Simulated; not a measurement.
TiPbO$_{3}$:
```
CELL_PARAMETERS angstrom
      3.85512     0.00000     0.00000
      0.00000     3.85512     0.00000
      0.00000     0.00000     4.05384
ATOMIC_POSITIONS crystal
  Ti 0.50000 0.50000 0.57244
  Pb 0.00000 0.00000 0.10628
  O  0.00000 0.50000 0.50015
  O  0.50000 0.00000 0.50015
  O  0.50000 0.50000 0.01119
```

Relaxed with LDA. Special points in fractions of this cell's reciprocal vectors: Γ (0.000, 0.000, 0.000); X (0.000, 0.500, 0.000); M (0.500, 0.500, 0.000); Z (0.000, 0.000, 0.500); R (0.000, 0.500, 0.500); A (0.500, 0.500, 0.500).

Q: List the band energies nearest the valence-band maximum at these points for DFT-LDA with PAW potentials.

A: In eV from the valence-band maximum; about four levels below and three above (degenerate sets whole), none deeper than 8.9 eV; points with the same levels are listed once.

```csv
k,below,above
Γ,-2.05 -1.74 -1.56 -1.56,1.57 2.55 2.55
X,-2.28 -2.14 -1.70 0.00,2.66 2.91 3.25
M,-3.05 -3.05 -2.21 -1.78 -0.66,3.27 3.36 3.36
Z,-2.22 -1.37 -1.37 -0.36,1.57 2.66 3.57 3.57
R,-3.17 -2.14 -1.22 -0.86,3.06 3.61 3.75
A,-4.34 -0.82 -0.82 -0.69,3.44 3.44 3.72
```

Space group P4mm. The LDA relaxation kept the symmetry of its start. No spin polarisation was allowed. Scalar-relativistic: spin–orbit coupling is off unless named, which matters more the heavier the elements.

Potentials: the earlier of the program's two PAW sets. The files were generated under PBE; for other functionals the program regenerates the frozen cores, and for LDA and PBEsol the local potential too.
